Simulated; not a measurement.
```cif
data_NW2
_chemical_formula_sum 'W2 N1'
_space_group_name_H-M_alt 'P4/mmm'
_space_group_IT_number 123
_space_group_name_Hall '-P 4 2'
_cell_length_a 2.96992
_cell_length_b 2.96992
_cell_length_c 4.16613
_cell_angle_alpha 90.000
_cell_angle_beta 90.000
_cell_angle_gamma 90.000
loop_
_atom_site_label
_atom_site_type_symbol
_atom_site_symmetry_multiplicity
_atom_site_Wyckoff_symbol
_atom_site_fract_x
_atom_site_fract_y
_atom_site_fract_z
_atom_site_occupancy
W1 W 1 a 0.00000 0.00000 0.00000 1
W2 W 1 d 0.50000 0.50000 0.50000 1
N1 N 1 c 0.50000 0.50000 0.00000 1
```

Task: Describe the stacking of atomic layers parallel to (101) and the surface mesh of an ideal cut.

Result: Surface mesh 2.970 Å × 5.116 Å, angle 90.0°, area 15.20 Å². The stacking repeats (up to a lateral shift) every 2.418 Å. Layers (atoms within 0.1 Å grouped), per mesh:

```json
[
 {"layer": "1", "height (Å)": "0.00", "atoms": "N", "gap to next (Å)": "1.21"},
 {"layer": "2", "height (Å)": "1.21", "atoms": "W2", "gap to next (Å)": "1.21"}
]
```

Relaxed structure: r2SCAN, not spin-polarised, no dispersion term. These elements were put into this structure type; it need not be a real phase. Analysis: spglib and pymatgen, 0.01 Å.
